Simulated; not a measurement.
Simulated powder pattern, Fe Kα, λ = 1.93735 Å (kinematic, ideal powder, no thermal factors, no anomalous dispersion; the 30 strongest lines at most, above 1 %, up to 2θ = 90°):

| 2θ (°) | d (Å) | I/Imax (%) |
|---|---|---|
| 21.94 | 5.091 | 24 |
| 32.31 | 3.481 | 4.7 |
| 39.40 | 2.874 | 100 |
| 56.25 | 2.055 | 43 |
| 57.63 | 2.010 | 39 |
| 62.42 | 1.869 | 9.9 |
| 69.62 | 1.697 | 2.6 |
| 72.05 | 1.647 | 19 |
| 78.85 | 1.525 | 12 |
| 84.78 | 1.437 | 15 |

The pattern belongs to a structure relaxed with LDA (plane waves, PAW).

Which of these materials gives this?
A) Te2Pt, P-3m1 (Te on 2d, Pt on 1a)
B) CdTe, rock salt
C) ReTe2, R-3m (Re on 3a, Te on 6c)
D) TiTe2, R3m (Ti on 3a, Te on 3a, Te on 3a)

A, Te2Pt, P-3m1 (Te on 2d, Pt on 1a)

Give the lattice parameters.

a = 4.020 Å, c = 5.091 Å.

The LDA relaxation kept the symmetry of its start; of distortions, only those at the zone centre were tested. No spin polarisation was allowed. A crystal of weakly bound layers computed without a dispersion correction: the cell and the soft elastic constants depend strongly on that. Scalar-relativistic: spin–orbit coupling is off unless named, which matters more the heavier the elements.

Potentials: the earlier of the program's two PAW sets. The files were generated under PBE; for other functionals the program regenerates the frozen cores, and for LDA and PBEsol the local potential too.
